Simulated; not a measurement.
# ZrBi in the NiAs-type structure

The computed numbers are results of PBE, scalar-relativistic (no spin polarisation) in a plane-wave PAW code at 420 eV, 10×10×6 k-mesh, Gaussian smearing of 0.05 eV; PAW files: the program's generated set soft_2.

```
Zr Bi
1.0
     4.33048    0.00000    0.00000
    -2.16524    3.75031    0.00000
     0.00000    0.00000    6.79867
Zr Bi
2 2
Cartesian
  0.0000 0.0000 0.0000
  0.0000 0.0000 3.3993
  0.0000 2.5002 1.6997
  2.1652 1.2501 5.0990
```

The start was a prototype's sites filled with these elements. The Crystallography Open Database lists the compound in space group Cmcm, so this is a trial structure.

The cell above was scaled in volume, and shape and atoms were relaxed at each volume within its symmetry. Energies are counted from the cell above.

The cell is relaxed to zero pressure at this level.

```json
{"V (Å³/atom)": "26.09", "ΔE (meV/atom)": "22.0", "P (GPa)": "4.9"}
{"V (Å³/atom)": "26.50", "ΔE (meV/atom)": "?", "P (GPa)": "?"}
{"V (Å³/atom)": "27.05", "ΔE (meV/atom)": "2.7", "P (GPa)": "1.6"}
{"V (Å³/atom)": "27.60", "ΔE (meV/atom)": "0.0", "P (GPa)": "0.0"}
{"V (Å³/atom)": "28.16", "ΔE (meV/atom)": "2.5", "P (GPa)": "-1.4"}
{"V (Å³/atom)": "28.71", "ΔE (meV/atom)": "9.8", "P (GPa)": "-2.7"}
{"V (Å³/atom)": "29.54", "ΔE (meV/atom)": "28.5", "P (GPa)": "-4.5"}
{"V (Å³/atom)": "30.36", "ΔE (meV/atom)": "55.3", "P (GPa)": "-5.9"}
```

Q: Fill in the withheld row.

A: ΔE (meV/atom): 11.3, P (GPa): 3.4.

Q: What do the points give for the equilibrium volume, the bulk modulus and its pressure derivative (third-order Birch–Murnaghan)?

A: V0 = 27.60 Å³/atom, B0 = 76 GPa, B0′ = 4.5.

B0·V0 = 76.3 GPa × 27.60 Å³ = 13.15 eV/atom sets the scale: near the minimum ΔE ≈ ½ B0 V0 x², with x = V/V0 − 1, and a pressure of 0.8 GPa squeezes the volume by about 1 %. At the ends of the curve: x = −5.5 % predicts 19.9 meV/atom and the run gives 22.0; x = +10.0 % predicts 65.8 meV/atom and the run gives 55.3. Compression costs more and expansion less than the parabola says, since the crystal stiffens as it shrinks; B0′ measures that.

These numbers lack spin–orbit coupling. The run is a metal.

Wall time of the runs with 4 atoms in the input, where recorded: PBE fixed-volume relaxation (7 runs), 16 to 20 s each; PBE single point, 43 s. They ran on 2 threads of Arm Neoverse V2. Launch command: `dft run input.yaml --threads 2 --pin off --max-ram 2662MiB --backend cpu --events-out ev --progress --plain --runs-dir out`. This isn't a like-for-like benchmark. The hosts were shared with other jobs. The program was a development build.
